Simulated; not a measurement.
A: ZnSnP₂ (chalcopyrite), a = b = 5.702 Å, c = 11.436 Å, α = β = γ = 90.00°
B: Ru (hcp, Mg type), a = b = 2.7222 Å, c = 4.2908 Å, α = β = 90.00°, γ = 120.00°
C: AlV₂C (V₂AlC, MAX-211 type, space group P6_3/mmc), a = 2.905 Å, b = 2.905 Å, c = 13.134 Å, α = 90.00°, β = 90.00°, γ = 120.00°

Scan: energy against volume (even scaling of the relaxed cell, symmetry kept). One method and one kind of scan serve all of them; meshes and ranges differ. AlV2C is run without spin polarisation. AlV2C was placed on the MAX-211 prototype, the structure of the known MAX phase V2AlC. All were relaxed with their symmetry unable to fall. Relaxed ZnSnP2 has the space group of a phase filed in the COD or a table of measured cells, and wasn't matched to it further. Ru is run without spin polarisation.

Q: Order them by bulk modulus at fixed cell shape (fitted) (lowest first) at the level PBE (plane waves to 420 eV, PAW, scalar-relativistic).

A: A (64.7 GPa), C (170 GPa), B (312 GPa)

(A scan under strain: stresses follow from slopes of the energy per volume, elastic moduli from its curvatures.)
